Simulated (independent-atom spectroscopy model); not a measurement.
Electron-excited X-ray lines of Li₃V₄O₈

Material: Li₃V₄O₈, density 3.815 g/cm³ (from a DFT-relaxed cell). Simulated for a thin foil from relativistic binary-encounter-Bethe cross sections with tabulated yields, Coster-Kronig feeding and branching; no absorption or detector response. Only a fixed set of main lines is modelled (Kα, Kβ; from Sc Lℓ, Lη, Lα, Lβ1-4,6,15, Lγ1-3; from Gd Mα and Mβ, which are rough), and Siegbahn partners within 80 eV are merged at their weighted mean. Lines under 0.5 % are left out.

Conditions: 300 keV beam, spectrum up to 20 keV.

Peaks as energy (keV) (assignment, relative intensity): 0.446 (V Lℓ, 9.1), 0.454 (V Lη, 3.0), 0.511 (V Lα1,2, 36.0), 0.518 (V Lβ1, 12.6), 0.525 (O Kα1,2, 94.8), 0.590 (V Lβ3,4, 3.2), 4.950 (V Kα1,2, 100.0), 5.427 (V Kβ1,3, 13.2).

**Question.** How do the shares of the listed intensity compare with the atomic fractions?

**Answer.** V: 65.1 % of the intensity, 26.7 % of the atoms; O: 34.9 % of the intensity, 53.3 % of the atoms. Ionisation cross sections and fluorescence yields differ from line to line. No peak is listed for Li (not excited, outside the range or under the cut).
